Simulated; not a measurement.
Bi$_{2}$Te$_{3}$ (Bi2Te3 type, space group R-3m)

```xyz
5
Lattice="2.1578 1.2458 9.8741 -2.1578 1.2458 9.8741 0.0000 -2.4916 9.8741" Properties=species:S:1:pos:R:3 pbc="T T T"
Bi     0.0000     0.0000    11.8703
Bi     0.0000     0.0000    17.7519
Te     0.0000     0.0000     0.0000
Te     0.0000     0.0000     6.1438
Te     0.0000     0.0000    23.4784
```

In this cell atom 1 (Bi, nearest neighbour Te at 3.036 Å; its periodic images, 4.3 Å or more away, move with it) is moved by u·(1.000, 0.000, 0.000) + v·(0.000, 0.000, 1.000); the rest is frozen.

The numbers are results of PBEsol-D3(BJ) (plane waves to 420 eV, PAW, scalar-relativistic), not measurements. k mesh 7×7×7 (Γ-centred), Fermi-Dirac smearing 0.05 eV. Fu and Fv are the components of the force on the atom. Bi2Te3 was relaxed with its symmetry unable to fall. Spin-orbit coupling is left out, though Bi and Te are heavy. The PAW data are the program's earlier set.

```
Fv (eV/Å)   u = -0.460  u = -0.230  u = 0.000  u = 0.230  u = 0.460
----------  ----------  ----------  ---------  ---------  ---------
v = -0.460        3.86        3.26       3.10       3.26       3.86
v = -0.230           ?           ?       1.67          ?          ?
v = 0.000        -0.41       -0.11       0.00      -0.11      -0.41
v = 0.230        -2.71       -1.98      -1.75      -1.98      -2.71
v = 0.460            ?       -3.69      -3.34      -3.69          ?
```

Task: Some entries are withheld; supply them.

Result: 
- v = -0.230, u = -0.460: 1.83
- v = -0.230, u = -0.230: 1.70
- v = -0.230, u = 0.230: 1.70
- v = -0.230, u = 0.460: 1.83
- v = 0.460, u = -0.460: -4.82
- v = 0.460, u = 0.460: -4.82

(For displaced atoms, the force is minus the slope of the energy, and its curvature is a force constant, which sets phonon frequencies.)
